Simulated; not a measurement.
### Question
Each is relaxed and computed with PBEsol in a plane-wave PAW code. Which is the only one with a gap?
A. Ag3P11, Cm (Pearson symbol mS28)
B. EuSnP, P4/nmm (P on 2c, Eu on 2c, Sn on 2c)
C. YbNi2P2, I4/mmm (Yb on 2a, P on 4e, Ni on 4d)
D. NbP, P-6m2 (Nb on 1a, P on 1f)

### Answer
A, Ag3P11, Cm (Pearson symbol mS28). Ag3P11: gap 0.65 eV (indirect); YbNi2P2: metal; EuSnP: metal; NbP: metal. Caveat: open 4f shells can settle in a state that is not the lowest. Spin orders computed, not proven ground states: EuSnP, P4/nmm (P on 2c, Eu on 2c, Sn on 2c) ferromagnetic. Constructed cells (a structure type filled with these elements, in neither database checked): NbP, P-6m2 (Nb on 1a, P on 1f). Standing as an ambient phase not checked: Ag3P11, Cm (Pearson symbol mS28); YbNi2P2, I4/mmm (Yb on 2a, P on 4e, Ni on 4d); EuSnP, P4/nmm (P on 2c, Eu on 2c, Sn on 2c). Began spin-polarised and lost the moments: YbNi2P2, I4/mmm (Yb on 2a, P on 4e, Ni on 4d). All cells were relaxed under the symmetry of their starts (and spin orders); stability against distortions was not tested throughout. Rows with no word on spin ran without spin polarisation. No Hubbard U is applied. Spin–orbit coupling is left out wherever it is not named.

Potentials: the later of the program's two PAW sets.
